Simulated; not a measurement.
GaN in space group P6_3mc (No. 186; Pearson symbol hP12) under volume change, plane-wave PAW HSE06, shape and atoms relaxed at each volume.

| V (Å³/atom) | E − E(relaxed) (meV/atom) | P (GPa) | gap on the k-mesh (eV) |
|---|---|---|---|
| 10.349 | 67.2 | 22.86 | 3.76 |
| 10.690 | ___ | ___ | ___ |
| 11.031 | 6.7 | 6.45 | 3.29 |
| 11.372 | 0.0 | -0.01 | 3.06 |
| 11.713 | 6.0 | -5.52 | 2.84 |
| 12.055 | 22.9 | -10.22 | 2.63 |
| 12.396 | ___ | ___ | ___ |

Problem. Some entries are withheld; supply them.

Solution. 
- 12.396, E − E(relaxed) (meV/atom): 49.1
- 12.396, P (GPa): -14.23
- 12.396, gap on the k-mesh (eV): 2.42
- 10.690, E − E(relaxed) (meV/atom): 28.2
- 10.690, P (GPa): 14.00
- 10.690, gap on the k-mesh (eV): 3.52

Problem. What does a third-order Birch–Murnaghan fit give for V₀, B₀ and B′?

Solution. V₀ = 11.37 Å³/atom, B₀ = 198 GPa, B′ = 4.3.

Problem. How does the gap respond to pressure near equilibrium?

Solution. dE_g/d ln V ≈ -7.5 eV, so dE_g/dP = −(dE_g/d ln V)/B₀ ≈ 38 meV/GPa (for the gap sampled on this mesh).

The cell is a constructed one: a structure type filled with these elements. Its sites differ from those of the usual phase in this space group: another stacking or structure type. The HSE06 relaxation kept the symmetry of its start; its stability against distortions is not shown here. Spin–orbit coupling is left out wherever it is not named.

Potentials: the later of the program's two PAW sets.
